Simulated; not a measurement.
The end point of a relaxation of Sn. Computed with r2SCAN (plane waves to 500 eV, PAW, scalar-relativistic).

```
CELL_PARAMETERS angstrom
      0.00000     4.30831     4.30831
      4.30831     0.00000     4.30831
      4.30831     4.30831     0.00000
ATOMIC_POSITIONS crystal
  Sn 0.12500 0.12500 0.12500
  Sn 0.12500 0.12500 0.62500
  Sn 0.12500 0.62500 0.12500
  Sn 0.62500 0.12500 0.12500
```

### Question
Determine the symmetry and give the standard cell with its independent sites.

### Answer
Space group Fd-3m, origin choice 1 (No. 227); a = b = c = 8.6166 Å, α = β = γ = 90.00°

| atom | site | symmetry | x | y | z |
|---|---|---|---|---|---|
| Sn | 16d | .-3m | 0.6250 | 0.6250 | 0.6250 |

### Question
Give the shortest distances between elements (the closest pairs, up to four, under 3.6 Å).

### Answer
Sn–Sn 3.05 Å.

```yaml
volume_per_atom: 39.98 Å³
band_gap: no gap (metallic)
Density of states at the Fermi level: about 0.43 states/eV/atom (0.05 eV Fermi–Dirac broadening, 10×10×10 k-mesh)
```

No spin polarisation in the result.

The run could not lose the symmetry of its start: the end is stationary, and may be a saddle point rather than a minimum.

All atoms sit on sites fixed by symmetry, so only the cell could relax.

The relaxed structure here is a generated cell of Sn: the first start was made by a random draw of sites in a space group, and the end was not matched to a known phase here, so it may be hypothetical. A known form of Sn has the same space group but another cell.
